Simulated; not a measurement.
An unnamed-code run. Input:

Unnamed-code input:
```yaml
crystal:
  lattice:
    - [-2.8878438261, 5.3619762206, 2.7799698652]
    - [2.8878438261, -5.3619762206, 2.7799698652]
    - [2.8878438261, 5.3619762206, -2.7799698652]
  atoms:
    - { symbol: Be, position: [0.25, 0.25, 0.0] }
    - { symbol: Be, position: [0.75, 0.75, 0.0] }
    - { symbol: Br, position: [0.1119796841, 0.2074528089, 0.319432493] }
    - { symbol: Br, position: [0.8880203159, 0.7925471911, 0.680567507] }
    - { symbol: Br, position: [0.3880203159, 0.7074528089, 0.0954731248] }
    - { symbol: Br, position: [0.6119796841, 0.2925471911, 0.9045268752] }
kpoints:
  mp_grid: { grid: [7, 7, 7] }
hamiltonian:
  xc: r2scan
  pseudopotentials: { kind: paw }
scf:
  occupations: { method: gaussian, width: 0.01 }
relax:
  f_tol: 0.01
  max_steps: 60
  cell: { stress_tol: 0.008 }
output: { eigenvalues: true }
```

Output (shortened):

```
Relaxation: its limit of steps is 60 (relax.max_steps)
Pseudopotentials: kind: paw
Pseudopotential: Be, paw, valence charge 2
Pseudopotential: Br, paw, valence charge 7
Functional definition: r2SCAN
Crystal: 6 atoms, lattice volume = 172.186 Å³
Basis set: ecut = 500 eV, 4383 PW (Γ), exchange–correlation on 200×200×200 points (64 copies of the dense FFT grid, shifted against one another)
Bands: 22, of which v1, the nominal top of the filled ones, is band 16 counted from 1 (15 counted from 0)
Symmetry: 8 space group operations
Space group: Ibam (ITA 72), of the structure as read, at distance tolerance 5.6e-5 Å
k-points: 64 of 343
PAW frozen core: Be, regenerated for the run's functional
PAW frozen core: Br, regenerated for the run's functional
Initial wavefunctions: pseudopotential atomic-orbital guess
Eigensolver: davidson
Functional: x = r2scan, c = r2scan; τ floored in thin density (d = 2e-4 eV/Å³)
all-band conjugate gradients solve this SCF's bands
SCF 1 converged in 6 iterations: F = -11365.063085 eV  dr2 = 1.51e-8
relax step   1: F+E_penalty+E_count = -11365.06308463 eV  Δ(F+E_penalty+E_count) = +0.000e0 eV  max|allowed force component| = 6.323e-3 eV/Å  Δτ_max = 0.0000 Å  P = -0.017 GPa  Ω = 172.186 Å³  (6 SCF iters, dr2 threshold 1.00e-7 eV, accepted)
density extrapolation: transplant  |δρ|_rms = 1.846e-2 e/Å³  SAD shift = 8.545e-4 e/Å³
Crystal: 6 atoms, lattice volume = 172.260 Å³
Basis set: ecut = 500 eV, 4387 PW (Γ), exchange–correlation on 200×200×200 points (64 copies of the dense FFT grid, shifted against one another)
Initial density: handed on by an earlier stage of this run
Initial wavefunctions: those handed on with the density
SCF 2 converged in 6 iterations: F = -11365.063092 eV  dr2 = 3.26e-11
relax step   2: F+E_penalty+E_count = -11365.06309152 eV  Δ(F+E_penalty+E_count) = -6.888e-6 eV  max|allowed force component| = 1.139e-3 eV/Å  Δτ_max = 0.0020 Å  P = +0.001 GPa  Ω = 172.260 Å³  energy of the carried Pulay correction = -7.981e-6 eV  (6 SCF …
density extrapolation: transplant  |δρ|_rms = 1.846e-2 e/Å³  SAD shift = 6.800e-5 e/Å³
Crystal: 6 atoms, lattice volume = 172.262 Å³
SCF 3 converged in 5 iterations: F = -11365.063095 eV  dr2 = 3.29e-11
relax step   3: F+E_penalty+E_count = -11365.06309457 eV  Δ(F+E_penalty+E_count) = -3.052e-6 eV  max|allowed force component| = 5.090e-4 eV/Å  Δτ_max = 0.0001 Å  P = +0.001 GPa  Ω = 172.262 Å³  energy of the carried Pulay correction = -8.048e-6 eV  (5 SCF …
density extrapolation: transplant  |δρ|_rms = 1.846e-2 e/Å³  SAD shift = 2.831e-4 e/Å³
Crystal: 6 atoms, lattice volume = 172.292 Å³
Basis set: ecut = 500 eV, 4395 PW (Γ), exchange–correlation on 200×200×200 points (64 copies of the dense FFT grid, shifted against one another)
SCF 4 converged in 7 iterations: F = -11365.063096 eV  dr2 = 1.10e-12
relax step   4: F+E_penalty+E_count = -11365.06309575 eV  Δ(F+E_penalty+E_count) = -1.180e-6 eV  max|allowed force component| = 3.054e-4 eV/Å  Δτ_max = 0.0004 Å  P = +0.002 GPa  Ω = 172.292 Å³  energy of the carried Pulay correction = -1.114e-5 eV  (7 SCF iters, accepted)
density extrapolation: transplant  |δρ|_rms = 1.846e-2 e/Å³  SAD shift = 2.261e-4 e/Å³
Crystal: 6 atoms, lattice volume = 172.313 Å³
SCF 5 converged in 7 iterations: F = -11365.063095 eV  dr2 = 1.61e-13
relax step   5: F+E_penalty+E_count = -11365.06309500 eV  Δ(F+E_penalty+E_count) = +7.479e-7 eV  max|allowed force component| = 2.573e-4 eV/Å  Δτ_max = 0.0004 Å  P = +0.001 GPa  Ω = 172.313 Å³  energy of the carried Pulay correction = -1.326e-5 eV  (7 SCF iters, accepted)
density extrapolation: transplant  |δρ|_rms = 1.846e-2 e/Å³  SAD shift = 2.305e-4 e/Å³
Crystal: 6 atoms, lattice volume = 172.321 Å³
Basis set: ecut = 500 eV, 4399 PW (Γ), exchange–correlation on 200×200×200 points (64 copies of the dense FFT grid, shifted against one another)
SCF 6 converged in 7 iterations: F = -11365.063095 eV  dr2 = 3.03e-13
relax step   6: F+E_penalty+E_count = -11365.06309512 eV  Δ(F+E_penalty+E_count) = -1.216e-7 eV  max|allowed force component| = 6.253e-5 eV/Å  Δτ_max = 0.0005 Å  P = -0.001 GPa  Ω = 172.321 Å³  energy of the carried Pulay correction = -1.397e-5 eV  (7 SCF iters, accepted)
Crystal: 6 atoms, lattice volume = 172.321 Å³
Initial wavefunctions: pseudopotential atomic-orbital guess (no wavefunctions were taken with the density)
SCF 7 converged in 8 iterations: F = -11365.063108 eV  dr2 = 7.37e-13
relax step   7: F+E_penalty+E_count = -11365.06310849 eV  Δ(F+E_penalty+E_count) = -1.337e-5 eV  max|allowed force component| = 6.296e-5 eV/Å  Δτ_max = 0.0000 Å  P = -0.001 GPa  Ω = 172.321 Å³  stress off target by 1.58e-3 GPa  SCF on the basis re-selected at …
SCF converged after 8 iterations
Free energy (F): -11365.063108 eV
Harris-Foulkes:  -11365.063108 eV  (|F-HF|=5.46e-12)
Internal energy: -11365.063108 eV  (E = F + TS)
E sigma→0 (E₀):  -11365.063108 eV
Fermi energy:    3.201217 eV
--- Per-component energies (eV) ---
  E_band       = -149.225046
  E_kinetic    = 573.325074
  E_local      = -1110.186022  (includes V_loc(G=0)·N_el)
  E_nonlocal   = 288.787607
  E_hartree    = 309.957283
  E_xc         = -1039.576907
  E_vxc        = -501.351903  (∫ρ·V_xc dr)
  E_paw        = -9202.499006  (= ΣΔE_a)
  E_vpaw       = -45.109616  (= ΣTr[D̂ρ^β])
  E_aug_tail   = -0.000001  (compensation charges beyond the density's cutoff)
  E_vtau       = 25.395246  (kinetic-family band-sum trace: ∫τ·v_τ [+ j·A + Jᵃ·Aᵃ] dr)
  E_ewald      = -1184.214308
  E_core_change = -0.656829  (= ΣΔE_core)
  E_smearing   =  0.000000  (= −TS)
  E_closure    = 0.000000  (closes the sum)
  Σ components = -11365.063108   (vs F -11365.063108, Δ=0.00e0)
--- Forces (eV/Å), atoms counted from 1 ---
  atom   1  Be     0.00000000     0.00000000     0.00000000
  atom   2  Be     0.00000000     0.00000000     0.00000000
  atom   3  Br     0.00003911    -0.00006296     0.00000000
  atom   4  Br    -0.00003911     0.00006296     0.00000000
  atom   5  Br     0.00003911     0.00006296     0.00000000
  atom   6  Br    -0.00003911    -0.00006296     0.00000000
  max |Σ_I F_I| component: 6.51e-19 eV/Å
--- Stress (GPa, compression-positive) ---
       -0.001578       0.000000       0.000000
        0.000000      -0.001166       0.000000
        0.000000       0.000000       0.001234
  P = ⅓ Tr σ = -0.0005 GPa (-0.005 kbar)
  The stress holds the Pulay correction. Without it, at fixed plane waves, as pw.x and ABINIT print it: P = -0.0180 GPa
  The stress includes an estimate of the error left by incomplete SCF convergence (largest component 0.0000 GPa).
--- Band table (eV; the first three rows and the last of 64) ---
  k-point 0: bands = ["-14.4214", "-13.6353", "-13.4725", "-13.4507", "-3.7866", "-3.4317", "-3.1361", "-2.1594", "-1.8997", "-1.6835", "-1.5279", "-1.3565", "-0.3272", "-0.0967", "-0.0729", "-0.0507", "6.1835", "6.3909", "7.7452", "8.0270", "8.6554", "8.9213"]
  k-point 1: bands = ["-14.4010", "-13.6364", "-13.4883", "-13.4605", "-3.7518", "-3.4315", "-3.1607", "-2.1160", "-1.9228", "-1.6593", "-1.6242", "-1.1670", "-0.3684", "-0.2787", "-0.1463", "0.0217", "6.4788", "6.5802", "7.8497", "7.8980", "8.5227", "8.9326"]…
  k-point 2: bands = ["-14.3515", "-13.6373", "-13.5333", "-13.4783", "-3.6687", "-3.4285", "-3.2002", "-2.0669", "-1.9186", "-1.7151", "-1.5404", "-0.9265", "-0.7156", "-0.4710", "-0.2208", "0.1285", "7.0268", "7.1976", "7.6668", "8.0019", "8.3719", "9.0042"]…
  k-point 63: bands = ["-14.2959", "-13.6412", "-13.5876", "-13.4996", "-3.6166", "-3.5495", "-2.9841", "-1.8042", "-1.7795", "-1.4221", "-1.3282", "-1.3262", "-1.0245", "-0.5803", "-0.3348", "0.0699", "6.6559", "7.0883", "7.2030", "7.4757", "8.2517", "8.9625"]
  band table: 22 of 22 bands, residual norms ≤ 1.0e-3 eV
--- Relaxed structure (6 steps of the walk, 6 accepted, 1 SCFs on fresh bases) ---
  F+E_penalty+E_count = -11365.06310849 eV   max|allowed force component| = 6.296e-5 eV/Å   (the final SCF, on the basis selected at the relaxed cell)
to start a new deck from the relaxed geometry:
  cell:  # Å, volume = 172.3205 Å³
    - [-2.8845925915275217, 5.373126380160439, 2.7794926171517766]
    - [2.8845925915275217, -5.373126380160439, 2.7794926171517766]
    - [2.8845925915275217, 5.373126380160439, -2.7794926171517766]
  atoms:
    - { symbol: Be, position: [0.24999999999999997, 0.24999999999999997, 0.0] }
    - { symbol: Be, position: [0.75, 0.75, 0.0] }
    - { symbol: Br, position: [0.1117089159401886, 0.20766793758615196, 0.31937685352634054] }
    - { symbol: Br, position: [0.888291084059811, 0.7923320624138479, 0.6806231464736594] }
    - { symbol: Br, position: [0.3882910840598113, 0.7076679375861518, 0.0959590216459634] }
    - { symbol: Br, position: [0.6117089159401885, 0.29233206241384807, 0.9040409783540366] }
```

Cost: very roughly 2.5 core-minutes on shared cores.

The first step of the workflow began from a Materials Project structure, measured or hypothetical; the Crystallography Open Database files this formula in space group No. 72, but the cells were not matched. Whether it is the stable phase at ambient conditions was not checked. The r²SCAN relaxation kept the symmetry of its start; whether a distortion lowers the energy is not shown. A crystal of weakly bound chains computed without a dispersion correction: the cell and the soft elastic constants depend strongly on that. Spin–orbit coupling is left out wherever it is not named.

Potentials: the later of the program's two PAW sets.

The unnamed code is a plane-wave DFT program.
